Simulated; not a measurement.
An input for a plane-wave PAW code:

```yaml
crystal:
  lattice:
    - [2.0284250153, 1.1711117286, 6.803711416]
    - [-2.0284250153, 1.1711117286, 6.803711416]
    - [0.0, -2.3422234572, 6.803711416]
  atoms:
    - { symbol: Pa, position: [0.0, 0.0, 0.0], spin: 0.85 }
    - { symbol: S, position: [0.2650672285, 0.2650672285, 0.2650672285] }
    - { symbol: S, position: [0.7349327715, 0.7349327715, 0.7349327715] }
basis:
  ecutwfc: 420
  ecutrho_ratio: 4
kpoints:
  mp_grid: { grid: [6, 6, 6] }
hamiltonian:
  xc: pbe
scf:
  occupations: { method: gaussian, width: 0.05 }
output:
  forces: true
  stress: true
  eigenvalues: true
  populations: true
magnetization:
  spin_polarized: true
relax:
  f_tol: 0.01
  max_steps: 40
  cell: { stress_tol: 0.1, fix: [volume] }
```

The structure was built from a prototype; whether the compound forms in it isn't claimed.

Task: Predict the main results.

Result: Energy lowered by 0.1 meV/atom, pressure 0.0 GPa, gap on the mesh zero (metallic), site spin moments Pa 0.77 μB (PBE, scalar-relativistic).

The output:

```
band count auto-derived: 22 (N_el = 25.0; filled up to band 13; 17 by the electrons, moments and atoms)
Pseudopotentials: kind: paw
Pseudopotential: Pa, paw, valence charge 13, recommended cutoff 420 eV (normal), Pa.paw
Pseudopotential: S, paw, valence charge 6, recommended cutoff 420 eV (normal), S.paw
Crystal: 3 atoms, lattice volume = 96.974 Å³
Basis set: ecut = 420 eV, 1895 PW (Γ), FFT grids on a1−a3, a2−a3, a3, exchange–correlation on 60×60×100 points (8 copies of the dense FFT grid, shifted against one another)
Bands: 22, of which v1, the nominal top of the filled ones, is band 13 counted from 1 (12 counted from 0)
Symmetry: 12 space group operations
Space group: R-3m (ITA 166), of the structure as read, at distance tolerance 4.6e-5 Å
Magnetic group: BNS 166.97 (UNI 1327), of the structure as read, at distance tolerance 4.6e-5 Å
k-points: 32 of 216
Initial density: superposition of atomic densities (chi_scale 0.1, normalization cell, long waves kept (reshape's long-wave potential 0.03 eV rms))
Starting moments: Σ|m| = 0.85 μB on 1 of 3 sites
Initial wavefunctions: pseudopotential atomic-orbital guess
Functional: x = pbe(κ = 0.804, μ = 0.21951), c = pbe(β = 0.06672)
```

SCF trace (energy estimate counted from the last row; the run made several SCF loops, for ionic steps, more bands or searches for a lower state, numbered loop.iteration):
| iteration | ΔE (eV) | density residual (eV) | M (μB) |
| --- | --- | --- | --- |
| 1.1 | -0.590 | 2.36e0 | 1.000 |
| 1.2 | -0.298 | 1.48e0 | 1.000 |
| 1.3 | 1.5e-04 | 2.15e-1 | 1.000 |
| 1.4 | 2.7e-03 | 6.29e-2 | 1.000 |
| 1.5 | 0.017 | 9.91e-3 | 1.000 |
| 1.6 | 3.3e-03 | 2.49e-3 | 1.000 |
| 1.7 | 5.9e-04 | 2.51e-4 | 1.000 |
| 1.8 | 2.9e-04 | 3.05e-5 | 1.000 |
| 1.9 | 2.3e-04 | 2.53e-6 | 1.000 |
| 1.10 | 2.2e-04 | 1.18e-7 | 1.000 |
| 1.11 | 2.2e-04 | 6.93e-9 | 1.000 |
| 1.12 | 2.2e-04 | 5.49e-9 | 1.000 |
| 2.1 | 6.6e-04 | 9.05e-4 | 1.000 |
| … | … | … | … |
| 4.1 | 0.000 | 9.83e-10 | 1.000 |
| 4.2 | 0.000 | 2.54e-9 | 1.000 |
| 4.3 | 0.000 | 3.60e-10 | 1.000 |
| 4.4 | 0.000 | 7.91e-11 | 1.000 |

```
SCF converged after 4 iterations
Magnetization: 1.0000 μB (13.0000 up, 12.0000 down)
Absolute magnetization: 1.0948 μB (∫|ρ↑−ρ↓|, with the PAW one-centre terms)
Per-site moments (μB) at R_I (Å): [(0.76805, 1.12545), (-0.01290, 1.12545), (-0.01290, 1.12545)]
Free energy (F): -15456.627986 eV
E sigma→0 (E₀):  -15456.624136 eV
Entropy (-TS):   -0.007700 eV (-2.567 meV/atom)
Fermi energy:    6.816703 eV
--- Forces (eV/Å), atoms counted from 1 ---
  atom   1  Pa     0.00000000     0.00000000     0.00000000
  atom   2  S      0.00000000     0.00000000     0.00029647
  atom   3  S      0.00000000     0.00000000    -0.00029647
--- Stress (GPa, compression-positive) ---
       -0.034446       0.000000       0.000000
        0.000000      -0.034446       0.000000
        0.000000       0.000000      -0.053059
  P = ⅓ Tr σ = -0.0406 GPa (-0.406 kbar)
--- Relaxed structure (3 steps of the walk, 2 accepted, 1 SCFs on fresh bases) ---
  F+E_penalty+E_count = -15456.62798608 eV   max|allowed force component| = 2.965e-4 eV/Å   (the final SCF, on the basis selected at the relaxed cell)
  cell:  # Å, volume = 96.9738 Å³
    - [2.02918, 1.17155, 6.79864]
    - [-2.02918, 1.17155, 6.79864]
    - [0.00000, -2.34310, 6.79864]
  atoms:
    - { symbol: Pa, position: [0.00000, 0.00000, 0.00000] }
    - { symbol: S, position: [0.26480, 0.26480, 0.26480] }
    - { symbol: S, position: [0.73520, 0.73520, 0.73520] }
--- Löwdin populations: 3 sites ---
  site symbol       q [e]    m [muB]
     0     Pa     12.7671     1.0490
     1      S      6.0635    -0.0337
     2      S      6.0635    -0.0337
```

It took of the order of 80 core-seconds on a shared host.

Absolute energies hang on the potentials; compare differences alone.

Semilocal functionals without a Hubbard U often give a metal, as here, for f-electron compounds that are insulators. Spin–orbit coupling, which matters for such heavy elements, is left out. Site moments are of spin, integrated over atomic spheres. The structure is built of weakly bound layers, and this functional has no dispersion term, so their spacing and all that hangs on it (volume, the soft elastic constants, low modes, dielectric constants) are poorly given. The k-mesh is coarse, so small energy differences aren't converged.
